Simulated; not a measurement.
The relaxed structure here is a generated cell of Ni: the first start was made by placing the elements on the sites of a structure type, and the end was not matched to a known phase here, so it may be hypothetical. Known forms of Ni include space group No. 225.

One stationary structure of Ni. Space group Pm-3m (No. 221), simple cubic type. Method: PBE (plane waves to 420 eV, PAW, scalar-relativistic).

```xyz
1
Lattice="2.3298 0.0000 0.0000 0.0000 2.3298 0.0000 0.0000 0.0000 2.3298" Properties=species:S:1:pos:R:3 pbc="T T T"
Ni     0.0000     0.0000     0.0000
```

```json
{
 "volume_per_atom": "12.65 Å³",
 "band_gap": "zero (metallic)",
 "Density of states at the Fermi level": "about 2.1 states/eV/atom (0.05 eV Fermi–Dirac broadening, 20×20×20 k-mesh)",
 "magnetic_moment": "net 0.57 μB/atom, ferromagnetic",
 "shortest_distances": "Ni–Ni 2.33 Å",
 "k-mesh": "20×20×20"
}
```

Spin state reached: ferromagnetic (net 0.57 μB/atom), from parallel starting moments; other spin orders were not run from this start.

The run could not lower the symmetry of its start; a shaken copy of this end point relaxes with PBE to Fm-3m (No. 225), 0.71 eV/atom lower.
